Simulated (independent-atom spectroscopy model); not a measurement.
Simulated ion backscattering from a thin film (Rutherford cross sections with L'Ecuyer screening, mean atomic weights, no energy loss or resonances); ideal resolution, and atoms about as light as the ion give no peak. Conditions: 1.5 MeV ⁴He ions, scattering angle 170°.

Q: Which composition gives this spectrum?

| energy (keV) | relative intensity |
| --- | --- |
| 911 | 3.8 |
| 1285 | 45.7 |
| 1389 | 100.0 |

In this model the signal per atom, relative to the largest, is 0.0377 for the peak at 911, 0.304 for the peak at 1285, 1.00 for the peak at 1389.

A. Rh₃Pb₂S
B. Rh₂PbS₄
C. Rh₂Pb₂S
D. Rh₃Pb₂S₂

A: D. Assignments: 911 S, 1285 Rh, 1389 Pb. Intensity over signal per atom gives S 3.8/0.0377 ≈ 100, Rh 45.7/0.304 ≈ 150, Pb 100.0/1.00 ≈ 100, in the ratio 2 : 3 : 2.
